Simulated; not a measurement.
Bi$_{2}$VTe$_{4}$:
```xyz
7
Lattice="4.2965 0.0000 0.0000 -2.1483 3.7209 0.0000 0.0000 0.0000 48.0000" Properties=species:S:1:pos:R:3 pbc="T T F"
Te     0.0000     0.0000    29.3718
Bi     2.1483     1.2403    20.3593
Te     2.1483     1.2403    25.4769
Bi     0.0000     2.4806    27.6407
Te     0.0000     2.4806    22.5231
V      0.0000     0.0000    24.0000
Te     0.0000     0.0000    18.6282
```
The run is spin-polarised; directions of the spins, atom by atom: 0 0 0 0 0 ↑ 0.
The layer is periodic in x and y and isolated along z.

Relaxed with r²SCAN+D4. Special points in fractions of this cell's reciprocal vectors: Γ (0.000, 0.000, 0.000); M (0.500, 0.000, 0.000); K (0.333, 0.333, 0.000).

Task: List the band energies nearest the valence-band maximum at these points for plane-wave PAW r²SCAN+D4.

Result: In eV from the valence-band maximum; about four levels below and three above (degenerate sets whole), none deeper than 8.9 eV; points with the same levels are listed once.

```json
[
 {"k": "Γ ↑", "below": "-0.91 -0.55 -0.55 -0.30", "above": "0.88 0.91 0.91"},
 {"k": "M ↑", "below": "-1.69 -0.69 -0.41 -0.37", "above": "0.99 1.38 1.52"},
 {"k": "K ↑", "below": "-1.76 -1.76 -0.65 -0.26 -0.26", "above": "1.52 1.52 1.78"},
 {"k": "Γ ↓", "below": "-1.64 -0.94 -0.94 -0.93", "above": "0.98 1.06 1.06"},
 {"k": "M ↓", "below": "-2.01 -1.77 -1.75 -1.66", "above": "1.15 1.60 1.83"},
 {"k": "K ↓", "below": "-2.62 -2.62 -2.10 -1.59 -1.59", "above": "1.79 1.81 1.81"}
]
```

Space group P-3m1 (MnBi2Te4-type). The layer was typed in or built on a layer type; whether it exists free-standing was not checked. Symmetry was held in the r²SCAN+D4 relaxation; its stability against distortions is not shown here. The final state is ferromagnetic, the only order run, not a proven ground state. The cell computed holds one magnetic atom, so no antiferromagnetic order was within reach. Other orbital occupations within this spin state were not tried. No Hubbard U is applied. Scalar-relativistic: spin–orbit coupling is off unless named, which matters more the heavier the elements.

Potentials: the later of the program's two PAW sets.
